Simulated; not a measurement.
The start is a generated cell, BaZrS3 placed in the GdFeO3 structure type. The cell and all atomic positions are relaxed at zero pressure with PBEsol (plane waves to 420 eV, PAW, scalar-relativistic). The first steps use a coarse 3×2×3 k-mesh.

Initial structure:
```
BaZrS3
1.0
    7.05814     0.00000     0.00000
    0.00000     9.95903     0.00000
    0.00000     0.00000     7.03458
Ba Zr S
4 4 12
Direct
  0.48770   0.25000   0.99160
  0.98770   0.25000   0.50840
  0.51230   0.75000   0.00840
  0.01230   0.75000   0.49160
  0.00000   0.00000   0.00000
  0.50000   0.50000   0.50000
  0.00000   0.50000   0.00000
  0.50000   0.00000   0.50000
  0.03130   0.25000   0.05860
  0.53130   0.25000   0.44140
  0.96870   0.75000   0.94140
  0.46870   0.75000   0.55860
  0.28800   0.53700   0.21300
  0.78800   0.96300   0.28700
  0.71200   0.03700   0.78700
  0.21200   0.46300   0.71300
  0.71200   0.46300   0.78700
  0.21200   0.03700   0.71300
  0.28800   0.96300   0.21300
  0.78800   0.53700   0.28700
```

Question: How much energy is released per atom?

Answer: 0.03 eV/atom.

Question: How do the shortest distances between atoms change?

Answer: The closest pairs of elements (up to four, under 3.6 Å), start → end: S–Zr 2.53 → 2.52 Å; Ba–S 3.01 → 3.12 Å; S–S 3.47 → 3.55 Å.

Question: What band gap does the relaxed structure have at this level?

Answer: 0.92 eV, direct at Γ (no spin-orbit coupling).

The space group stays Pnma (No. 62) (the run could not lower it); the end is AFLOW prototype AB3C_oP20_62_c_cd_a (as in CaTiO3), with 20 atoms in the primitive cell. Final values are on a 4×3×4 k-mesh of the relaxed cell. No spin polarisation in the result.

The run could not lose the symmetry of its start.

The first start was generated by placing the elements on the sites of a structure type. Materials Project lists a structure of BaZrS3 in the same space group, Pnma (No. 62); the sites were not compared with it, nor with measured phases.
